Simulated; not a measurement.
CsCdF3:
```cif
data_CdCsF3
_chemical_formula_sum 'Cs1 Cd1 F3'
_space_group_name_H-M_alt 'Pm-3m'
_space_group_IT_number 221
_space_group_name_Hall '-P 4 2 3'
_cell_length_a 4.46156
_cell_length_b 4.46156
_cell_length_c 4.46156
_cell_angle_alpha 90.000
_cell_angle_beta 90.000
_cell_angle_gamma 90.000
loop_
_atom_site_label
_atom_site_type_symbol
_atom_site_symmetry_multiplicity
_atom_site_Wyckoff_symbol
_atom_site_fract_x
_atom_site_fract_y
_atom_site_fract_z
_atom_site_occupancy
Cs1 Cs 1 a 0.00000 0.00000 0.00000 1
Cd1 Cd 1 b 0.50000 0.50000 0.50000 1
F1 F 3 c 0.00000 0.50000 0.50000 1
```

Relaxed with PBEsol. Independent-particle spectrum: no excitons, no local fields, no scissors shift; 0.1 eV broadening; ε₁ of the summed bands alone.

**Question.** Tabulate the dielectric function from PBEsol in a plane-wave PAW code.

**Answer.** 

```csv
E (eV),ε₁ xx,ε₂ xx
0.0,2.64,0.00
0.4,2.64,0.00
0.8,2.65,0.00
1.2,2.67,0.00
1.6,2.69,0.00
2.0,2.72,0.00
2.4,2.75,0.00
2.8,2.81,0.00
3.2,2.87,0.00
3.6,2.96,0.00
4.0,3.10,0.00
4.4,3.42,0.06
4.8,3.46,0.43
5.2,3.47,0.59
5.6,3.56,0.75
6.0,3.85,1.11
6.4,3.52,2.04
6.8,2.20,1.56
7.2,2.72,1.47
7.6,2.47,1.22
8.0,2.52,0.97
8.4,2.98,0.93
8.8,3.01,1.44
9.2,3.29,1.82
9.6,2.34,2.49
10.0,1.82,1.41
10.4,2.43,0.87
10.8,3.02,1.25
11.2,3.58,1.48
11.6,3.17,2.79
12.0,3.19,2.52
```

**Question.** From ε at 5.9 eV (xx: 3.74 + 0.94i), find n, k, the normal reflectivity and the absorption coefficient.

**Answer.** n = 1.95, k = 0.241, R = 11 %, α = 2kE/ħc = 140000 cm⁻¹.

With all bands, ε∞ without local fields is 2.87. DFPT, with local fields, gives 2.71.

The workflow started from a Materials Project entry (that database holds measured and hypothetical structures alike); the Crystallography Open Database copy checked does not list it. Whether it is the stable phase at ambient conditions was not checked. The cell was relaxed with PBEsol under the symmetry of its start; whether a distortion lowers the energy is not shown. Spin–orbit coupling is left out wherever it is not named.

Potentials: the later of the program's two PAW sets.
